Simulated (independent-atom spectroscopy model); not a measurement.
## X-ray reflectivity of GaN / SrTiO₃

Model calculation of the specular X-ray reflectivity by Parratt recursion with Névot-Croce roughness and Henke factors; no beam divergence or background; θ is the grazing angle of incidence, not 2θ. Photon energy 8047.8 eV; layers from the top.

```
 layer  density (g/cm³)  thickness (nm)  roughness of its top (nm)
   GaN             5.29            26.4                       0.44
SrTiO₃             5.12       substrate                       0.66
```

| θ (°) | log₁₀ R |
| --- | --- |
| 0.09 | -0.01 |
| 0.13 | -0.01 |
| 0.17 | -0.01 |
| 0.21 | -0.02 |
| 0.25 | -0.03 |
| 0.29 | -0.05 |
| 0.33 | -0.63 |
| 0.37 | -1.02 |
| 0.41 | -1.38 |
| 0.45 | -1.60 |
| 0.49 | -1.78 |
| 0.53 | -2.00 |
| 0.57 | -2.16 |
| 0.61 | -2.27 |
| 0.65 | -2.42 |
| 0.69 | -2.58 |
| 0.73 | -2.67 |
| 0.77 | -2.77 |
| 0.81 | -2.90 |
| 0.85 | -3.01 |
| 0.89 | -3.09 |
| 0.93 | -3.17 |
| 0.97 | -3.28 |
| 1.01 | -3.38 |
| 1.05 | -3.44 |
| 1.09 | -3.51 |
| 1.13 | -3.62 |
| 1.17 | -3.70 |
| 1.21 | -3.76 |
| 1.25 | -3.83 |
| 1.29 | -3.92 |
| 1.33 | -4.00 |
| 1.37 | -4.05 |
| 1.41 | -4.12 |
| 1.45 | -4.20 |
| 1.49 | -4.28 |
| 1.53 | -4.33 |
| 1.57 | -4.39 |
| 1.61 | -4.47 |
| 1.65 | -4.55 |
| 1.69 | -4.60 |
| 1.73 | -4.65 |
| 1.77 | -4.73 |
| 1.81 | -4.80 |
| 1.85 | -4.86 |
| 1.89 | -4.91 |
| 1.93 | -4.98 |
| 1.97 | -5.05 |
| 2.01 | -5.11 |
| 2.05 | -5.16 |
| 2.09 | -5.23 |
| 2.13 | -5.30 |
| 2.17 | -5.36 |
| 2.21 | -5.41 |
| 2.25 | -5.47 |
| 2.29 | -5.54 |
| 2.33 | -5.61 |
| 2.37 | -5.66 |
| 2.41 | -5.72 |
| 2.45 | -5.79 |

The reflectivity stays below one half from 0.33° on. Away from its ends the grid shows no minima deeper than 0.02 in log₁₀ R, and log₁₀ R is -5.8 at 2.45°.
